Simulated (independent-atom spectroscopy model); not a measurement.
Calculated thin-foil intensities (RBEB ionisation, xraylib yields and rates) for an ideal detector. Only a fixed set of main lines is modelled (Kα, Kβ; from Sc Lℓ, Lη, Lα, Lβ1-4,6,15, Lγ1-3; from Gd Mα and Mβ, which are rough), and Siegbahn partners within 80 eV are merged at their weighted mean. Lines under 0.5 % are left out. Conditions: 300 keV beam, spectrum up to 40 keV.

Q: Every element of the compound shows at least one peak. Which elements are present, and in what ratio?

| energy (keV) | relative intensity |
| --- | --- |
| 2.307 | 96.2 |
| 2.464 | 5.9 |
| 3.485 | 3.7 |
| 3.780 | 1.2 |
| 3.936 | 96.4 |
| 4.221 | 43.5 |
| 4.289 | 3.9 |
| 4.292 | 17.9 |
| 4.371 | 0.78 |
| 4.508 | 13.5 |
| 4.730 | 1.2 |
| 4.803 | 6.2 |
| 4.838 | 100.0 |
| 5.065 | 3.9 |
| 5.263 | 44.4 |
| 5.276 | 6.8 |
| 5.363 | 10.3 |
| 5.434 | 0.89 |
| 5.613 | 16.2 |
| 6.054 | 7.4 |
| 6.335 | 4.0 |
| 28.317 | 9.9 |
| 28.612 | 18.4 |
| 32.276 | 5.3 |
| 33.047 | 1.1 |
| 34.279 | 7.4 |
| 34.720 | 13.5 |
| 39.170 | 1.4 |
| 39.258 | 2.7 |

In this model the signal per atom, relative to the largest, is 0.962 for the peak at 2.307, 0.964 for the peak at 3.936, 1.00 for the peak at 4.838.

A: CeSI. Assignments: 2.307 S Kα1,2, 2.464 S Kβ1,3, 3.485 I Lℓ, 3.780 I Lη, 3.936 I Lα1,2, 4.221 I Lβ1, 4.289 Ce Lℓ, 4.292 I Lβ3,4, 4.371 I Lβ6, 4.508 I Lβ2,15, 4.730 Ce Lη, 4.803 I Lγ1, 4.838 Ce Lα1,2, 5.065 I Lγ2,3, 5.263 Ce Lβ1, 5.276 Ce Lβ4, 5.363 Ce Lβ3, 5.434 Ce Lβ6, 5.613 Ce Lβ2,15, 6.054 Ce Lγ1, 6.335 Ce Lγ2,3, 28.317 I Kα2, 28.612 I Kα1, 32.276 I Kβ1,3, 33.047 I Kβ2, 34.279 Ce Kα2, 34.720 Ce Kα1, 39.170 Ce Kβ3, 39.258 Ce Kβ1. Intensity over signal per atom gives S 96.2/0.962 ≈ 100, I 96.4/0.964 ≈ 100, Ce 100.0/1.00 ≈ 100, in the ratio 1 : 1 : 1.
